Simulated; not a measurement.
BaO2:
```cif
data_Ba2O4
_chemical_formula_sum 'Ba2 O4'
_space_group_name_H-M_alt 'I4/mmm'
_space_group_IT_number 139
_space_group_name_Hall '-I 4 2'
_cell_length_a 3.73385
_cell_length_b 3.73385
_cell_length_c 6.63993
_cell_angle_alpha 90.000
_cell_angle_beta 90.000
_cell_angle_gamma 90.000
loop_
_atom_site_label
_atom_site_type_symbol
_atom_site_symmetry_multiplicity
_atom_site_Wyckoff_symbol
_atom_site_fract_x
_atom_site_fract_y
_atom_site_fract_z
_atom_site_occupancy
Ba1 Ba 2 a 0.00000 0.00000 0.00000 1
O1 O 4 e 0.00000 0.00000 0.39075 1
```
(The calculation used a cell of 3 atoms; values per cell refer to that cell.)

Relaxed with LDA.

Decompose the optical modes at the zone centre into irreducible representations, and say which are infrared and Raman allowed.

Point group 4/mmm: Γ_opt = A1g + A2u + Eg + Eu. Infrared: A2u, Eu. Raman: A1g, Eg.

Assign frequencies (DFPT, the unnamed program at the LDA level (PAW); without the LO–TO term).

Eu 178, Eg 186, A2u 196, A1g 943 cm⁻¹.

The workflow started from a Materials Project entry (that database holds measured and hypothetical structures alike); the Crystallography Open Database files this formula in space group No. 139, but the cells were not matched. Its standing as an ambient phase is unchecked. Symmetry was held in the LDA relaxation; whether a distortion lowers the energy is not shown. Scalar-relativistic: spin–orbit coupling is off unless named, which matters more the heavier the elements.

Potentials: the later of the program's two PAW sets.
